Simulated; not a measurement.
A run. Input:

Input:
```yaml
crystal:
  lattice:
    - [1.4712124288, 0.8494048918, 4.8212143725]
    - [-1.4712124288, 0.8494048918, 4.8212143725]
    - [0.0, -1.6988097836, 4.8212143725]
  atoms:
    - { symbol: B, position: [0.0025521842, 0.0025521842, 0.0025521842] }
    - { symbol: N, position: [0.8883261051, 0.8883261051, 0.8883261051] }
    - { symbol: Ge, position: [0.495474441, 0.495474441, 0.495474441] }
    - { symbol: C, position: [0.3636142698, 0.3636142698, 0.3636142698] }
kpoints:
  mp_grid: { grid: [9, 9, 9] }
  band_path:
    path:
      - [[0.0, 0.0, 0.0], [0.5, 0.5, 0.5], [0.8126402422, 0.1873597578, 0.5]]  # Γ-T-H_2
      - [[0.5, -0.1873597578, 0.1873597578], [0.5, 0.0, 0.0], [0.0, 0.0, 0.0], [0.3436798789, -0.3436798789, 0.0]]  # H_0-L-Γ-S_0
      - [[0.6563201211, 0.0, 0.3436798789], [0.5, 0.0, 0.5], [0.0, 0.0, 0.0]]  # S_2-F-Γ
      - [VBM, CBM]
    npoints: 10
basis: { xc_grid: 2 }
hamiltonian:
  xc: pbe
  pseudopotentials: { paw: { folder: ./paw }, kind: paw_fr }
magnetization: { noncollinear: true, spin_orbit: true }
scf:
  n_extra_bands: 12
  convergence: { dr2_threshold: 0.0000000001 }
  occupations: { method: gaussian, width: 0.01 }
checkpoint: { write: soc.run }
output: { eigenvalues: true }
```

Output (shortened):

```
basis.fft_grid_basis auto: the FFT boxes are laid along the combinations [[1, 0, -1], [0, 1, -1], [0, 0, 1]] of the cell's own vectors, 2.942, 2.942 and 5.112 …
Pseudopotential: B, paw, valence charge 3
Pseudopotential: N, paw, valence charge 5
Pseudopotential: Ge, paw, valence charge 14
Pseudopotential: C, paw, valence charge 4
Functional definition: PBE
non-collinear run that drives no moment, with spin-orbit …
Crystal: 4 atoms, lattice volume = 36.149 Å³
Basis set: ecut = 420 eV, 683 PW (Γ), FFT grids on a1−a3, a2−a3, a3, exchange–correlation on 40×40×72 points (8 copies of the dense FFT grid, shifted against one another)
Bands: 38, of which v1, the nominal top of the filled ones, is band 26 counted from 1 (25 counted from 0)
Symmetry: 6 space group operations + 6 with time reversal
k-points: 85 of 729 (time reversal used)
Projection manifold: j_resolved (fully-relativistic pseudo-atomic orbitals)
SCF iter   1: F=—  HF=-5087.366747 eV  |F-HF|=—  |Δ(HF+E_count)|=         —  Δρ=1.14e-1  dr2=6.35e0  dr2_m=0.00e0 (ungated)  ethr=3.10e-3  |M|=0.00e0 ∫|m|=0.00e0 μB  |m|>n=0.0e0 m-floor=0.0e0 τ_xc=0.0e0  β_m=0.30  ⟨swp⟩=5.6  Hψ=15587  notcnv=0  defer=50
preconditioner: auto → none
SCF iter   2: F=—  HF=-5085.571852 eV  |F-HF|=—  |Δ(HF+E_count)|=    1.79e0  Δρ=5.41e-2  dr2=8.63e-1  dr2_m=0.00e0 (ungated)  ethr=3.10e-3  |M|=0.00e0 ∫|m|=0.00e0 μB  |m|>n=0.0e0 m-floor=0.0e0 τ_xc=0.0e0  β_m=0.36  ⟨swp⟩=3.0  Hψ=5891  notcnv=0  defer=578
SCF iter   3: F=—  HF=-5085.356710 eV  |F-HF|=—  |Δ(HF+E_count)|=   2.15e-1  Δρ=2.55e-2  dr2=1.26e-1  dr2_m=0.00e0 (ungated)  ethr=3.10e-3  |M|=0.00e0 ∫|m|=0.00e0 μB  |m|>n=0.0e0 m-floor=0.0e0 τ_xc=0.0e0  β_m=0.47  ⟨swp⟩=3.0  Hψ=5482  notcnv=0  defer=596
SCF iter   4: F=—  HF=-5085.347638 eV  |F-HF|=—  |Δ(HF+E_count)|=   9.07e-3  Δρ=6.93e-3  dr2=8.76e-3  dr2_m=0.00e0 (ungated)  ethr=4.83e-4  |M|=0.00e0 ∫|m|=0.00e0 μB  |m|>n=0.0e0 m-floor=0.0e0 τ_xc=0.0e0  β_m=0.54  ⟨swp⟩=2.4  Hψ=3833  notcnv=0  defer=596
SCF iter   5: F=—  HF=-5085.348637 eV  |F-HF|=—  |Δ(HF+E_count)|=   9.99e-4  Δρ=2.44e-3  dr2=1.86e-3  dr2_m=0.00e0 (ungated)  ethr=3.37e-5  |M|=0.00e0 ∫|m|=0.00e0 μB  |m|>n=0.0e0 m-floor=0.0e0 τ_xc=0.0e0  β_m=0.48  ⟨swp⟩=2.8  Hψ=4699  notcnv=0  defer=600
SCF iter   6: F=—  HF=-5085.348283 eV  |F-HF|=—  |Δ(HF+E_count)|=   3.54e-4  Δρ=5.08e-4  dr2=9.36e-5  dr2_m=0.00e0 (ungated)  ethr=7.14e-6  |M|=0.00e0 ∫|m|=0.00e0 μB  |m|>n=0.0e0 m-floor=0.0e0 τ_xc=0.0e0  β_m=0.46  ⟨swp⟩=2.2  Hψ=4704  notcnv=0  defer=610
SCF iter   7: F=—  HF=-5085.348281 eV  |F-HF|=—  |Δ(HF+E_count)|=   1.81e-6  Δρ=2.27e-4  dr2=9.58e-6  dr2_m=0.00e0 (ungated)  ethr=3.60e-7  |M|=0.00e0 ∫|m|=0.00e0 μB  |m|>n=0.0e0 m-floor=0.0e0 τ_xc=0.0e0  β_m=0.54  ⟨swp⟩=2.1  Hψ=3652  notcnv=0  defer=610
SCF iter   8: F=—  HF=-5085.348286 eV  |F-HF|=—  |Δ(HF+E_count)|=   4.40e-6  Δρ=5.22e-5  dr2=3.94e-7  dr2_m=0.00e0 (ungated)  ethr=3.68e-8  |M|=0.00e0 ∫|m|=0.00e0 μB  |m|>n=0.0e0 m-floor=0.0e0 τ_xc=0.0e0  β_m=0.65  ⟨swp⟩=2.0  Hψ=3695  notcnv=0  defer=610
SCF iter  11: F=-5085.348286 eV  HF=-5085.348286 eV  |F-HF|=9.09e-12  |Δ(HF+E_count)|=  3.09e-10  Δρ=2.97e-7  dr2=2.09e-11  dr2_m=0.00e0 (ungated)  ethr=1.00e-12  |M|=0.00e0 ∫|m|=0.00e0 μB  |m|>n=0.0e0 m-floor=0.0e0 τ_xc=0.0e0  ⟨swp⟩=9.3  Hψ=14345  notcnv=0
SCF 1 converged in 11 iterations: F = -5085.348286 eV  dr2 = 2.09e-11
NSCF: frozen V_eff on 32 k-points
NSCF: frozen V_eff on 32 k-points
NSCF: frozen V_eff on 32 k-points
NSCF: frozen V_eff on 29 k-points
NSCF: frozen V_eff on 9 k-points
NSCF: frozen V_eff on 8 k-points
NSCF: frozen V_eff on 8 k-points
NSCF: frozen V_eff on 8 k-points
NSCF: frozen V_eff on 8 k-points
NSCF: frozen V_eff on 4 k-points
NSCF: frozen V_eff on 84 k-points
SCF converged after 11 iterations
Magnetization: |M| = 0.0000 μB,  M = (+0.0000, +0.0000, +0.0000) μB
Absolute magnetization: 0.0000 μB (∫|m|)
  site 0: m = (+0.0000, +0.0000, +0.0000) μB, |m| = 0.0000 μB  (R = 0.68 Å)
  site 1: m = (+0.0000, +0.0000, +0.0000) μB, |m| = 0.0000 μB  (R = 0.68 Å)
  site 2: m = (+0.0000, +0.0000, +0.0000) μB, |m| = 0.0000 μB  (R = 0.79 Å)
  site 3: m = (+0.0000, +0.0000, +0.0000) μB, |m| = 0.0000 μB  (R = 0.72 Å)
Free energy (F): -5085.348286 eV
Harris-Foulkes:  -5085.348286 eV  (|F-HF|=9.09e-12)
Internal energy: -5085.348286 eV  (E = F + TS)
E sigma→0 (E₀):  -5085.348286 eV
Fermi energy:    12.383671 eV
--- Per-component energies (eV) ---
  E_band       = -71.896380
  E_kinetic    = 356.970381
  E_local      = -2422.495389  (includes V_loc(G=0)·N_el)
  E_nonlocal   = 287.434156
  E_hartree    = 1135.037550
  E_xc         = -210.578140
  E_vxc        = -236.824067  (∫ρ·V_xc dr)
  E_paw        = -2322.598162  (= ΣΔE_a)
  E_vpaw       = -327.057581  (= ΣTr[D̂ρ^β])
  E_aug_tail   = 0.000968  (compensation charges beyond the density's cutoff)
  E_ewald      = -1909.119650
  E_smearing   =  0.000000  (= −TS)
  E_closure    = 0.000000  (closes the sum)
  Σ components = -5085.348286   (vs F -5085.348286, Δ=0.00e0)
  [band-id]    e_kinetic+e_local+e_nonlocal+2·e_hartree+e_vxc+e_vpaw+e_augmentation_tail = -71.896431   (vs E_band -71.896380, Δ=-5.13e-5)
--- Band table (eV; the first three rows and the last of 85) ---
  k-point 0: bands = ["-14.2839", "-14.2839", "-14.1639", "-14.1639", "-13.7405", "-13.7405", "-13.5946", "-13.5946", "-13.5630", "-13.5630", "-7.7326", "-7.7326", "-1.2282", "-1.2282", "1.0409", "1.0409", "8.2899", "8.2899", "8.3209", "8.3209", "10.7898", …
  k-point 1: bands = ["-14.2832", "-14.2829", "-14.1717", "-14.1519", "-13.7424", "-13.7335", "-13.6012", "-13.5860", "-13.5675", "-13.5661", "-7.5146", "-7.5129", "-1.0908", "-1.0901", "1.2843", "1.2882", "7.2880", "7.3145", "8.0902", "8.0930", "10.4621", …
  k-point 2: bands = ["-14.2848", "-14.2828", "-14.1723", "-14.1447", "-13.7395", "-13.7214", "-13.6037", "-13.5876", "-13.5686", "-13.5674", "-6.8855", "-6.8810", "-0.7070", "-0.7057", "1.9424", "1.9479", "5.3882", "5.4262", "7.5985", "7.6022", "8.7732", …
  k-point 84: bands = ["-14.2833", "-14.2829", "-14.1716", "-14.1513", "-13.7426", "-13.7335", "-13.6012", "-13.5855", "-13.5673", "-13.5660", "-7.3239", "-7.3220", "-2.6204", "-2.6173", "5.0878", "5.0897", "6.1439", "6.1591", "7.8939", "7.9377", "8.1290", …
```

Cost: very roughly 50 core-seconds on shared cores.

Space group R3m. The start of the workflow was typed in or built on a structure type; neither database checked (COD, Materials Project) lists it. Its standing as an ambient phase is unchecked. The PBE relaxation kept the symmetry of its start; its stability against distortions is not shown here. Its formation energy is positive at this level, so the cell may be metastable or incomplete.

Potentials: the earlier of the program's two PAW sets.

The program is a plane-wave DFT code.
